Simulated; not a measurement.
Given:

VPt3:
```xyz
4
Lattice="3.8991 0.0000 0.0000 0.0000 3.8991 0.0000 0.0000 0.0000 3.8991" Properties=species:S:1:pos:R:3 pbc="T T T"
V      0.0000     0.0000     0.0000
Pt     1.9496     1.9496     0.0000
Pt     0.0000     1.9496     1.9496
Pt     1.9496     0.0000     1.9496
```
The run is spin-polarised.

This is the r²SCAN-relaxed structure.

Task: All from r²SCAN in a plane-wave PAW code, unless another level is named. Predict the magnetic order.

Result: ferromagnetic.

Space group Pm-3m (Cu3Au type). The workflow started from a Materials Project entry (that database holds measured and hypothetical structures alike); the Crystallography Open Database files this formula in space group No. 221, but the cells were not matched. Whether it is the stable phase at ambient conditions was not checked. The cell was relaxed with r²SCAN under the symmetry of its start; whether a distortion lowers the energy is not shown. Spin order of the final state: ferromagnetic, chosen from 3 collinear starts compared on coarse meshes (ties went to the first, and starts can fall back to one state), not a proven ground state. Other orbital occupations within this spin state were not tried. Scalar-relativistic: spin–orbit coupling is off unless named, which matters more the heavier the elements.

Potentials: the later of the program's two PAW sets.
